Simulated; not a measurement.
A: W3N4 (space group Pm-3m), a = b = c = 4.179 Å, α = β = γ = 90.00°
B: hypothetical Ge (space group Pm-3n), a = b = c = 5.3226 Å, α = β = γ = 90.00°
C: Sc (fcc, Cu type), a = 4.5528 Å, b = 4.5528 Å, c = 4.5528 Å, α = 90.00°, β = 90.00°, γ = 90.00°

Scan: energy against volume (even scaling of the relaxed cell, symmetry kept). One method and one kind of scan serve all of them; meshes and ranges differ. All were relaxed with their symmetry unable to fall. Ge was placed on the given prototype; in this space group it isn't among the measured cells at hand, so it is a hypothetical phase, unless it forms under other conditions; the measured ambient cells at hand have space group No. 227. Sc is run without spin polarisation. Spin-orbit coupling is left out. The fcc cell isn't the ambient form of Sc; the measured ambient cells at hand have space group No. 194 (hcp). W3N4 is run without spin polarisation.

Rank these by bulk modulus (fitted) (lowest first), as PBEsol (plane waves to 420 eV, PAW, scalar-relativistic) gives it.

C (53.8 GPa), B (71.2 GPa), A (373 GPa)

(Under strain, the slope of the energy per volume gives the stress and its curvature an elastic modulus.)
